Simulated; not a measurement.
A generator proposed this cell of Ti3VO8.

```cif
data_structure
_symmetry_space_group_name_H-M 'Cmmm'
_symmetry_Int_Tables_number 65
_cell_length_a 6.5701
_cell_length_b 6.5701
_cell_length_c 5.9847
_cell_angle_alpha 90.000
_cell_angle_beta 90.000
_cell_angle_gamma 90.000
_cell_volume 258.33
loop_
_atom_site_label
_atom_site_type_symbol
_atom_site_symmetry_multiplicity
_atom_site_Wyckoff_symbol
_atom_site_fract_x
_atom_site_fract_y
_atom_site_fract_z
_atom_site_occupancy
Ti1 Ti 2 d 0.00000 0.00000 0.50000 1
Ti2 Ti 4 l 0.00000 0.50000 0.25000 1
V1 V 2 a 0.00000 0.00000 0.00000 1
O1 O 4 g 0.19400 0.50000 0.00000 1
O2 O 4 h 0.19400 0.50000 0.50000 1
O3 O 8 n 0.00000 0.19400 0.25000 1
```

Computed with DFT PBE, scalar-relativistic, plane waves, PAW. Cutoff 420 eV; k points 4×4×4 on the computed 12-atom cell (Γ-centred); Gaussian smearing, width 0.10 eV; collinear spin from starting moments 1.0 1.0 1.0 2.0 0.0 0.0 0.0 0.0 0.0 0.0 0.0 0.0 μB.

The zero of energy is the elements' standard structures at the same level (O₂ as a molecule); no fitted shifts are applied.

Problem. How far from equilibrium is it?

Solution. The pressure is -5.2 GPa (the mean over three directions, positive in compression), the largest force is 0.71 eV/Å, and the energy is −2.81 eV/atom against the elements. The shortest distance is 1.97 Å.

Problem. Is it a good guess?

Solution. A good one: relaxing gains under 0.1 eV/atom (the start's value is from the coarse mesh, so the gain is rough) in 9 ionic steps and ends at −2.82 eV/atom on the finer mesh. The symmetry stays Cmmm (No. 65). The volume per atom shrinks by 2.6 %, from 10.8 to 10.5 Å³. The shortest distance goes from 1.97 Å (Ti–O and V–O) to 1.92 Å (V–O). Conventional cell: a = 6.526 Å, b = 6.561 Å, c = 5.879 Å. Ti on a site of symmetry mmm has 6 O at 1.97–1.99 Å and 2 V at 2.94 Å; V has 6 O at 1.92–1.96 Å and 2 Ti at 2.94 Å; around O on a site of symmetry 2mm lie 2 Ti at 1.96 Å and 1 V at 1.96 Å; 3 more sites not described.

The last run used collinear spin, an 8×8×6 mesh (in the run's order of axes) for its 12-atom cell and Gaussian smearing of 0.10 eV. No Hubbard U is applied to the open shell of Ti and V. Another magnetic order may lie lower. The relaxation can't lower the symmetry of the start, and the grade says only how near the guess is to its own end. A structure relaxed within its symmetry needn't be a true minimum.

Wall time of the runs with 12 atoms in the input, where recorded: PBE single point, 22 s; PBE cell relaxation (2 runs), 82 s to 4.1 min each. They ran on 4 threads of Intel Xeon at 2.5 GHz (Skylake/Cascade Lake). Launch command: `dft run input.yaml --threads 4 --pin off --max-ram 8192MiB --backend cpu --events-out ev --progress --plain --runs-dir out`. Each time covers all that its run computed. The hosts were shared with other jobs. The program was a development build.
